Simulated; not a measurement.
Hf₂CF₂:
```xyz
5
Lattice="3.2507 0.0000 0.0000 -1.6253 2.8152 0.0000 0.0000 0.0000 36.0000" Properties=species:S:1:pos:R:3 pbc="T T F"
F      0.0000     1.8768    15.4717
Hf     1.6253     0.9384    16.8040
C      0.0000     0.0000    18.0000
Hf     0.0000     1.8768    19.1960
F      1.6253     0.9384    20.5283
```
Free-standing layer in the xy plane with vacuum along z and no interaction between images.

Relaxed with r²SCAN+D4. Special points in fractions of this cell's reciprocal vectors: Γ (0.000, 0.000, 0.000); M (0.500, 0.000, 0.000); K (0.333, 0.333, 0.000).

Question: List the band energies nearest the Fermi level at these points for r²SCAN+D4 with spin–orbit coupling (plane waves, PAW).

Answer: In eV from the Fermi level; about four levels below and three above (degenerate sets whole), none deeper than 8.9 eV; points with the same levels are listed once.

| k | below | above |
|---|---|---|
| Γ | -3.81 -3.81 -3.79 -3.79 | 0.08 0.08 0.17 0.17 |
| M | -3.77 -3.77 -2.58 -2.58 | 2.59 2.59 3.29 3.29 |
| K | -5.20 -5.20 -4.21 -4.21 | 0.38 0.38 1.15 1.15 |

Space group P-3m1 (M2XT2 MXene (fcc sites)-type). The layer was typed in or built on a layer type; whether it exists free-standing was not checked. The r²SCAN+D4 relaxation kept the symmetry of its start; its stability against distortions is not shown here. The run is not spin-polarised.

Potentials: the later of the program's two PAW sets.
